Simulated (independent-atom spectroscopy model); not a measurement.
Calculated thin-foil intensities (RBEB ionisation, xraylib yields and rates) for an ideal detector. Only a fixed set of main lines is modelled (Kα, Kβ; from Sc Lℓ, Lη, Lα, Lβ1-4,6,15, Lγ1-3; from Gd Mα and Mβ, which are rough), and Siegbahn partners within 80 eV are merged at their weighted mean. Lines under 0.5 % are left out. Conditions: 200 keV beam, spectrum up to 40 keV.

Q: Which composition gives this spectrum?

| energy (keV) | relative intensity |
| --- | --- |
| 0.525 | 95.8 |
| 0.677 | 36.1 |
| 2.270 | 100.0 |
| 2.307 | 57.9 |
| 2.362 | 52.5 |
| 2.464 | 3.6 |
| 8.953 | 3.3 |
| 10.172 | 6.4 |
| 10.268 | 56.5 |
| 10.994 | 0.59 |
| 11.812 | 0.80 |
| 11.931 | 2.8 |
| 12.213 | 21.9 |
| 12.269 | 12.0 |
| 12.390 | 3.1 |
| 14.291 | 4.4 |
| 14.625 | 0.72 |
| 14.738 | 0.87 |

In this model the signal per atom, relative to the largest, is 0.319 for the peak at 0.525, 0.361 for the peak at 0.677, 1.00 for the peak at 2.270, 0.579 for the peak at 2.307.

A. Tl₂S₂O₅F
B. Tl₂S₂O₃F₂
C. TlSO₃F
D. Tl₂S₂O₆F₃

A: C. Assignments: 0.525 O Kα1,2, 0.677 F Kα1,2, 2.270 Tl Mα1,2, 2.307 S Kα1,2, 2.362 Tl Mβ, 2.464 S Kβ1,3, 8.953 Tl Lℓ, 10.172 Tl Lα2, 10.268 Tl Lα1, 10.994 Tl Lη, 11.812 Tl Lβ6, 11.931 Tl Lβ4, 12.213 Tl Lβ1, 12.269 Tl Lβ2,15, 12.390 Tl Lβ3, 14.291 Tl Lγ1, 14.625 Tl Lγ2, 14.738 Tl Lγ3. Intensity over signal per atom gives O 95.8/0.319 ≈ 300, F 36.1/0.361 ≈ 100, Tl 100.0/1.00 ≈ 100, S 57.9/0.579 ≈ 100, in the ratio 3 : 1 : 1 : 1.
